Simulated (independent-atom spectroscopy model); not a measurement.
Simulated ion backscattering from a thin film (Rutherford cross sections with L'Ecuyer screening, mean atomic weights, no energy loss or resonances); ideal resolution, and atoms about as light as the ion give no peak. Conditions: 0.1 MeV ¹H ions, scattering angle 160°.

**Question.** Which composition gives this spectrum?

```tsv
energy (keV)	relative intensity
78.3	5.0
92.8	14.7
97.6	100.0
```

In this model the signal per atom, relative to the largest, is 0.0167 for the peak at 78.3, 0.147 for the peak at 92.8, 1.00 for the peak at 97.6.

A. Dy₂Cr₃O₄
B. DyCrO₃
C. Dy₂Cr₃O
D. Dy₂Cr₃O₆

**Answer.** B. Assignments: 78.3 O, 92.8 Cr, 97.6 Dy. Intensity over signal per atom gives O 5.0/0.0167 ≈ 300, Cr 14.7/0.147 ≈ 100, Dy 100.0/1.00 ≈ 100, in the ratio 3 : 1 : 1.
